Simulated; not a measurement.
AlSiSnN:
Space group R3m, hexagonal axes (No. 160); a = 3.7734 Å, b = 3.7734 Å, c = 18.4950 Å, α = 90.00°, β = 90.00°, γ = 120.00°

```json
[
 {"atom": "Al", "site": "3a", "symmetry": "3m", "x": "0.0000", "y": "0.0000", "z": "0.0155"},
 {"atom": "N", "site": "3a", "symmetry": "3m", "x": "0.0000", "y": "0.0000", "z": "0.1184"},
 {"atom": "Sn", "site": "3a", "symmetry": "3m", "x": "0.0000", "y": "0.0000", "z": "0.4886"},
 {"atom": "Si", "site": "3a", "symmetry": "3m", "x": "0.0000", "y": "0.0000", "z": "0.6276"}
]
```
(The calculation used a cell of 4 atoms; values per cell refer to that cell.)

Relaxed with r²SCAN.

**Question.** Tabulate the valence density and the electron localisation function along the shortest Al–N contact (1.90 Å), DFT-r²SCAN with PAW potentials.

**Answer.** 

```tsv
distance from Al (Å)	density (e/Å³)	ELF
0.19	0.05	0.22
0.29	0.06	-0.01
0.38	0.09	-0.01
0.48	0.13	0.07
0.57	0.20	0.27
0.67	0.29	0.56
0.76	0.40	0.77
0.86	0.53	0.86
0.95	0.69	0.89
1.05	0.89	0.90
1.14	1.16	0.91
1.24	1.53	0.91
1.33	2.08	0.88
1.43	2.77	0.83
1.52	3.40	0.70
1.62	3.74	0.47
1.71	3.69	0.22
```

The density is the valence pseudo-density with augmentation charge, so density and ELF within about 1 Å of a nucleus are not all-electron values. The ELF lies between 0 and 1 by definition; the two entries of -0.01 are a numerical artefact and should be read as about zero.

The start of the workflow was typed in or built on a structure type; neither database checked (COD, Materials Project) lists it. Its standing as an ambient phase is unchecked. The r²SCAN relaxation kept the symmetry of its start; its stability against distortions is not shown here. Its formation energy is positive at this level, so the cell may be metastable or incomplete. Spin–orbit coupling is left out wherever it is not named.

Potentials: the earlier of the program's two PAW sets. The files were generated under PBE; for other functionals the program regenerates the frozen cores, and for LDA and PBEsol the local potential too.
